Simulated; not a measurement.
AlP (wurtzite, P6_3mc) under volume change, PBEsol (plane waves, PAW), shape and atoms relaxed at each volume.

```
V (Å³/atom)  E − E(relaxed) (meV/atom)  P (GPa)  gap on the k-mesh (eV)
-----------  -------------------------  -------  ----------------------
18.621                            52.7     9.93                    1.72
19.235                            22.2     6.10                    1.76
19.849                             5.3     2.82                    1.79
20.463                             0.0     0.00                    1.82
21.077                             4.8    -2.42                    1.85
21.691                            18.1    -4.48                    1.87
22.304                            38.7    -6.25                    1.89
```

**Question.** What does a third-order Birch–Murnaghan fit give for V₀, B₀ and B′?

**Answer.** V₀ = 20.46 Å³/atom, B₀ = 86.7 GPa, B′ = 4.1.

**Question.** How does the gap respond to pressure near equilibrium?

**Answer.** dE_g/d ln V ≈ 0.9 eV, so dE_g/dP = −(dE_g/d ln V)/B₀ ≈ -11 meV/GPa (for the gap sampled on this mesh).

The first step of the workflow began from a Materials Project structure, measured or hypothetical; the Crystallography Open Database copy checked does not list it. It is not the phase usual at ambient conditions (space group No. 216). The PBEsol relaxation kept the symmetry of its start; whether a distortion lowers the energy is not shown.

Potentials: the later of the program's two PAW sets.
